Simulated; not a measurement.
Crystals of one structure type (zinc blende) and one family of elements, relaxed and computed with PBEsol (plane waves, PAW).

```json
[
 {"crystal": "BP", "V (Å³/atom)": "11.55", "K_Hill (GPa)": "169"},
 {"crystal": "GaP", "V (Å³/atom)": "20.11", "K_Hill (GPa)": "?"},
 {"crystal": "GaAs", "V (Å³/atom)": "22.65", "K_Hill (GPa)": "69.5"},
 {"crystal": "AlAs", "V (Å³/atom)": "22.84", "K_Hill (GPa)": "72.3"}
]
```

### Question
Fit a straight line to ln K against ln V and predict the withheld value.

### Answer
Least squares on the 3 shown rows: ln K = -1.28 × ln V + (8.261), with a scatter of 2 %. For GaP this gives 83.0. The run itself gave 85.0, a miss slightly larger than the scatter.

All cells were relaxed under the symmetry of their starts (and spin orders); stability against distortions was not tested throughout. Scalar-relativistic: spin–orbit coupling is off unless named, which matters more the heavier the elements.

Potentials: the later of the program's two PAW sets.
